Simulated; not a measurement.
Computed properties of Zn13Co

Zn13Co:
Space group C2/m (No. 12); a = 10.5968 Å, b = 7.4861 Å, c = 4.9648 Å, α = γ = 90.00°, β = 100.82°

| atom | site | symmetry | x | y | z |
|---|---|---|---|---|---|
| Zn | 8j | 1 | 0.0766 | 0.2917 | 0.3152 |
| Co | 2c | 2/m | 0.5000 | 0.5000 | 0.5000 |
| Zn | 8j | 1 | 0.3236 | 0.3203 | 0.2000 |
| Zn | 4i | m | 0.2223 | 0.0000 | 0.3704 |
| Zn | 4i | m | 0.3869 | 0.0000 | 0.0666 |
| Zn | 2a | 2/m | 0.0000 | 0.0000 | 0.0000 |
(The calculation used a cell of 14 atoms; values per cell refer to that cell.)

Space group C2/m (No. 12); conventional cell a = 10.5968 Å, b = 7.4861 Å, c = 4.9648 Å, α = γ = 90.00°, β = 100.82°.

Method: the unnamed program at the r²SCAN level (PAW). The cell and atoms are relaxed at this level. Other levels are named where they apply.

**Cell and energy**

- Volume per atom: 13.82 Å³
- Density: 7.80 g/cm³
- Formation energy from the elements (no fitted shifts): -0.044 eV/atom

**Electronic structure**

Electronic character: metallic (no gap)
Density of states at the Fermi level: 0.17 states/eV per atom (mean over ±0.08 eV)

**Magnetism**

- Magnetic order: non-magnetic (starting moments vanished)

**Charges**

* **Bader charges**: Zn -0.14 to +0.09, Co -0.40 e

The workflow started from an entry of the Crystallography Open Database (COD). Whether it is the stable phase at ambient conditions was not checked. The r²SCAN relaxation kept the symmetry of its start; whether a distortion lowers the energy is not shown. The workflow began spin-polarised and lost its moments. The cell computed holds one magnetic atom, so no antiferromagnetic order was within reach. Axis ratios of metals converge slowly with the k-mesh, so a and c are less sure than the volume. The references are the lowest solids computed at this level, not always the standard phases.

Potentials: the later of the program's two PAW sets.
